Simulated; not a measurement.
# BaTa$_{2}$Bi$_{2}$O$_{9}$ single point

Input file of the program:

```yaml
crystal:
  lattice:
    - [0.0326607, 3.95116842, 0.02121118]
    - [3.97111891, 0.0326607, 0.03632356]
    - [1.88353995, 1.92280512, -13.0106962]
  atoms:
    - { symbol: O, position: [0.345497, 0.343444, 0.320261] }
    - { symbol: O, position: [0.663759, 0.658449, 0.679513] }
    - { symbol: Ba, position: [0.998934, 0.986222, 0.000405] }
    - { symbol: Ta, position: [0.414399, 0.414167, 0.175778] }
    - { symbol: Ta, position: [0.599505, 0.586928, 0.828682] }
    - { symbol: O, position: [0.504379, 0.510886, 0.001052] }
    - { symbol: O, position: [0.751146, 0.249368, 0.501034] }
    - { symbol: O, position: [0.245563, 0.757966, 0.499553] }
    - { symbol: O, position: [0.9213, 0.421986, 0.165924] }
    - { symbol: O, position: [0.424597, 0.926421, 0.156075] }
    - { symbol: O, position: [0.076809, 0.581435, 0.839432] }
    - { symbol: O, position: [0.595301, 0.079502, 0.842645] }
    - { symbol: Bi, position: [0.205825, 0.207369, 0.59445] }
    - { symbol: Bi, position: [0.795085, 0.80358, 0.400049] }
kpoints:
  mp_grid: { grid: [5, 5, 2], shift: [0.0, 0.0, 0.0] }
magnetization:
  spin_polarized: false
scf:
  occupations: { method: cold, width: 0.0558 }
  lower_state_search: "off"
  max_iter: 200
hamiltonian:
  pseudopotentials: { kind: paw }
  xc: r2scan
basis:
  ecutwfc: 500
  fft_grid_basis: typed
output:
  forces: true
  stress: true
  eigenvalues: true
  populations: true
  elf: true
  write_potential: true
  volumetric_format: npy
  dos:
    e_range: [-12, 8]
    de: 0.05
    projected: { site_lists: { Ba: [Ba], Bi: [Bi], O: [O], Ta: [Ta] } }
checkpoint:
  read: saved_state
```

The run starts from an earlier solution of this cell. 

Parts of the output:

```
Free energy (F): -55804.3546 eV
Harris-Foulkes:  -55804.3546 eV  (|F-HF|=6.75e-9)
Internal energy: -55804.3546 eV  (E = F + TS)
E sigma→0 (E₀):  -55804.3546 eV
Fermi energy:    10.3144 eV
--- Per-component energies (eV) ---
  E_band       = -682.2566
  E_kinetic    = 3071.9551
  E_local      = -7849.9267  (includes V_loc(G=0)·N_el)
  E_nonlocal   = 1641.1208
  E_hartree    = 2697.8667
  E_xc         = -1508.2227
  E_vxc        = -1853.7698  (∫ρ·V_xc dr)
  E_paw        = -44912.8801  (= ΣΔE_a)
  E_vpaw       = -1198.9616  (= ΣTr[D̂ρ^β])
  E_aug_tail   = 0.0086  (compensation charges beyond the density's cutoff)
  E_vtau       = 111.5824  (kinetic-family band-sum trace: ∫τ·v_τ [+ j·A + Jᵃ·Aᵃ] dr)
  E_ewald      = -8944.2977
  E_core_change = 0.0215  (= ΣΔE_core)
  E_smearing   = 0.0000  (= −TS)
--- Forces (eV/Å), atoms counted from 1 ---
  atom   1  O      0.0962     0.0916     0.2244
  atom   2  O     -0.0766    -0.1317    -1.3482
  atom   3  Ba     0.3912     0.1341    -0.0481
  atom   4  Ta    -0.0347     0.0437     0.0300
  atom   5  Ta    -0.1463    -0.4765     1.7235
  atom   6  O     -0.2860    -0.0755     0.0720
  atom   7  O      0.1105    -0.1173     0.6224
  atom   8  O     -0.1925     0.1741     0.4731
  atom   9  O      0.0295    -0.0610     0.3283
  atom  10  O      0.0258     0.0508    -0.3127
  atom  11  O     -0.0771     0.8725    -0.3920
  atom  12  O      0.0523    -0.4393    -0.1257
  atom  13  Bi     0.1525     0.0117    -0.1237
  atom  14  Bi    -0.0450    -0.0773    -1.1235
--- Stress (GPa, compression-positive) ---
       -7.5831      -1.2998      -1.4010
       -1.2998      -4.6835      -0.8763
       -1.4009      -0.8763      -9.8162
  P = ⅓ Tr σ = -7.3609 GPa (-73.609 kbar)
--- Löwdin populations: 14 sites ---
  site symbol       q [e]
     0      O      6.7965
     1      O      6.8216
     2     Ba      8.2292
     3     Ta     11.2843
     4     Ta     11.2857
     5      O      7.0642
     6      O      6.8005
     7      O      6.7999
     8      O      6.8033
     9      O      6.8266
    10      O      6.7972
    11      O      6.8196
    12     Bi     13.4532
    13     Bi     13.4795
  spilling = 0.0062 (of n_electrons = 120.0000)
```

Absolute energies hang on the potentials; compare differences alone.

Origin: a known structure type with other elements, at an estimated volume, so it need not be a known compound. Caveats: atoms or cell far from equilibrium.

The run behind this (14 atoms in its input) took 94 s of wall time on one thread (processor not recorded). The program was a development build.
